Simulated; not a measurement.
Question: Each is relaxed and computed with r²SCAN in a plane-wave PAW code. Which is the only metal?
(A) ZrB2, P6/mmm (Zr on 1a, B on 2d)
(B) BiB, zinc blende
(C) BAs, wurtzite
(D) BP, wurtzite

Answer: A, ZrB2, P6/mmm (Zr on 1a, B on 2d). ZrB2: metal; BiB: gap 0.39 eV (direct); BAs: gap 1.33 eV (indirect); BP: gap 1.19 eV (indirect). Constructed cells (a structure type filled with these elements, in neither database checked): BiB, zinc blende. Not the usual ambient phase: BAs, wurtzite; BP, wurtzite. All cells were relaxed under the symmetry of their starts (and spin orders); stability against distortions was not tested throughout. Rows with no word on spin ran without spin polarisation. Spin–orbit coupling is left out wherever it is not named.

Potentials: the later of the program's two PAW sets.
